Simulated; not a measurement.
Ag:
```xyz
2
Lattice="-2.5994 2.5994 1.3621 2.5994 -2.5994 1.3621 2.5994 2.5994 -1.3621" Properties=species:S:1:pos:R:3 pbc="T T T"
Ag     0.0000     0.0000     0.0000
Ag     0.0000     2.5994     0.6811
```

Relaxed with PBEsol. Special points in fractions of this cell's reciprocal vectors: Γ (0.000, 0.000, 0.000); X (0.000, 0.000, 0.500); M (-0.500, 0.500, 0.500); Z (0.319, 0.319, -0.319); Z0 (-0.319, 0.681, 0.319); P (0.250, 0.250, 0.250); N (0.000, 0.500, 0.000).

Task: List the band energies nearest the Fermi level at these points for DFT-PBEsol with PAW potentials.

Result: In eV from the Fermi level; about four levels below and three above (degenerate sets whole), none deeper than 8.9 eV; … stands for higher levels left out; points with the same levels are listed once.

```csv
k,below,above
Γ,-3.39 -3.39 -2.75 -2.14,4.21 4.21 …
X,-3.07 -3.07 -2.58 -2.58,…
M,-3.30 -3.30 -0.82 -0.82,…
Z,-4.05 -4.05 -3.70 -3.27 -2.86,3.18 3.44 …
P,-3.24 -3.24 -2.70 -2.70,2.38 2.38 …
N,-3.35 -3.14 -2.87 -2.61,0.55 2.88 5.53
```

Space group I4_1/amd (β-Sn type). The start of the workflow was typed in or built on a structure type; neither database checked (COD, Materials Project) lists it. It is not the phase usual at ambient conditions (space group No. 225). The PBEsol relaxation kept the symmetry of its start; of distortions, only those at the zone centre were tested. No spin polarisation was allowed. Spin–orbit coupling is left out wherever it is not named.

Potentials: the earlier of the program's two PAW sets. The files were generated under PBE; for other functionals the program regenerates the frozen cores, and for LDA and PBEsol the local potential too.
